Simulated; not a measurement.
Consider the following.

Ti₂Ga:
```
Ti2Ga
1.0
    4.53035     0.00000     0.00000
   -2.26518     3.92340     0.00000
    0.00000     0.00000     5.46948
Ti Ga
4 2
Cartesian
  2.26518   1.30780   1.36737
  0.00000   2.61560   4.10211
  0.00000   0.00000   0.00000
  0.00000   0.00000   2.73474
  2.26518   1.30780   4.10211
  0.00000   2.61560   1.36737
```

This is the PBE-relaxed structure.

Question: All from DFT-PBE with PAW potentials, unless another level is named. Give the density of states at the Fermi level.

Answer: 1.3 states/eV per atom (mean over ±0.08 eV).

Question: Next, the formation energy from the elements (no fitted shifts)?

Answer: -0.40 eV/atom.

Space group P6_3/mmc. The first step of the workflow began from a Materials Project structure, measured or hypothetical; the Crystallography Open Database files this formula in space group No. 194, but the cells were not matched. Its standing as an ambient phase is unchecked. The PBE relaxation kept the symmetry of its start; whether a distortion lowers the energy is not shown. No spin polarisation was allowed. The references are the lowest solids computed at this level, not always the standard phases. Spin–orbit coupling is left out wherever it is not named.

Potentials: the earlier of the program's two PAW sets.
